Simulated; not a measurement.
The cell whose phonons are given is a generated cell of Rh: the first start was made by placing the elements on the sites of a structure type, and the end was not matched to a known phase here, so it may be hypothetical. Known forms of Rh include space group No. 225.

Phonons of a relaxed structure of Rh by density-functional perturbation theory (low response-accuracy setting, no LO–TO term) at Γ and zone-boundary points with q components 0 or ½ of the primitive reciprocal vectors. These are PBEsol (plane waves to 420 eV, PAW, scalar-relativistic) values and carry that method's errors. Γ-centred k-mesh 18×18×18, Fermi–Dirac smearing 0.05 eV. The values are rounded to 5 cm⁻¹; in metals and narrow-gap cells they move by 10 % and more with mesh and smearing.

```xyz
1
Lattice="2.4992 0.0000 0.0000 0.0000 2.4992 0.0000 0.0000 0.0000 2.4992" Properties=species:S:1:pos:R:3 pbc="T T T"
Rh     1.2496     1.2496     1.2496
```

Space group Pm-3m (No. 221), AFLOW prototype A_cP1_221_a (A_h).

```json
[
 {"q": "Γ", "wavenumbers (cm⁻¹; i marks imaginary)": "0 (×3)"},
 {"q": "X (½, 0, 0)", "wavenumbers (cm⁻¹; i marks imaginary)": "60i (×2), 160"},
 {"q": "M (½, ½, 0)", "wavenumbers (cm⁻¹; i marks imaginary)": "65i, 155 (×2)"},
 {"q": "R (½, ½, ½)", "wavenumbers (cm⁻¹; i marks imaginary)": "170 (×3)"}
]
```

It is dynamically unstable: imaginary modes at X (½, 0, 0) (60i cm⁻¹), M (½, ½, 0) (65i cm⁻¹).

Following the mode at M (½, ½, 0): The pattern moves Rh by 1.00 (largest amplitude of each element, relative to the largest of all) and lowers the symmetry to P4/nmm (No. 129) in a cell of 2 atoms. On relaxation it does not go back: it reaches I4/mmm (No. 139), AFLOW prototype A_tI2_139_a (A_a), 0.65 eV/atom below the parent; volume -11.3 %.

Rh is taken in the tetragonal space group I4/mmm (No. 139), Pearson symbol tI2. Cell: a = b = 3.235 Å, c = 2.646 Å, α = β = γ = 90.00°. Rh on 2b has 10 Rh at 2.642–2.646 Å and 4 Rh at 3.235 Å. (Neighbours: up to the widest gap in distance over summed covalent radii, below 1.35, at either atom.)
(The calculation used a cell of 1 atom; values per cell refer to that cell.)

Following the mode at X (½, 0, 0) (one member of a degenerate set): The pattern moves Rh by 1.00 (largest amplitude of each element, relative to the largest of all) and lowers the symmetry to Pmma (No. 51) in a cell of 2 atoms. On relaxation it does not go back: it reaches P6/mmm (No. 191), AFLOW prototype A_hP1_191_a (A_f, as in Sn), 0.34 eV/atom below the parent; volume -5.8 %.

Space group P6/mmm (No. 191); a = b = 2.603 Å, c = 2.505 Å, α = β = 90.00°, γ = 120.00°

| atom | site | symmetry | x | y | z |
|---|---|---|---|---|---|
| Rh | 1b | 6/mmm | 0.0000 | 0.0000 | 0.5000 |

No spin polarisation in the result.
